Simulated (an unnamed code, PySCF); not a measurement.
## Data sheet of H2O4S (SMILES O=S(=O)(O)O)

```json
[
 {"quantity": "highest occupied level", "value": "-9.43 eV", "level": "B3LYP/def2-TZVP, PySCF", "conditions": "[1]"},
 {"quantity": "highest occupied level", "value": "-11.21 eV", "level": "CAM-B3LYP/def2-TZVP, PySCF", "conditions": "[2]"},
 {"quantity": "highest occupied level", "value": "-7.98 eV", "level": "PBE/def2-TZVP, PySCF", "conditions": "[1]"},
 {"quantity": "highest occupied level", "value": "-7.99 eV", "level": "PBE/def2-TZVP, PySCF", "conditions": "[2]"},
 {"quantity": "orbital gap", "value": "8.90 eV", "level": "B3LYP/def2-TZVP, PySCF", "conditions": "[1]"},
 {"quantity": "orbital gap", "value": "11.88 eV", "level": "CAM-B3LYP/def2-TZVP, PySCF", "conditions": "[2]"},
 {"quantity": "orbital gap", "value": "6.89 eV", "level": "PBE/def2-TZVP, PySCF", "conditions": "[1]"},
 {"quantity": "orbital gap", "value": "6.86 eV", "level": "PBE/def2-TZVP, PySCF", "conditions": "[2]"},
 {"quantity": "atomisation energy", "value": "601.4 kcal/mol", "level": "CCSD(T)/CBS(cc-pV(T+d)Z,cc-pV(Q+d)Z) + [CCSDT(Q) - CCSD(T)]/cc-pV(D+d)Z + core + X2C, the unnamed code", "conditions": "[3]"}
]
```

[1] gas phase, geometry B3LYP-D3(BJ)/def2-SVP. [2] gas phase, geometry TPSSh-D3(BJ)/def2-SVP. [3] electronic, to ground-state atoms. No spin-orbit coupling.

Levels differ between rows, so values are not all on one footing.

The unnamed code is a quantum-chemistry and plane-wave program.
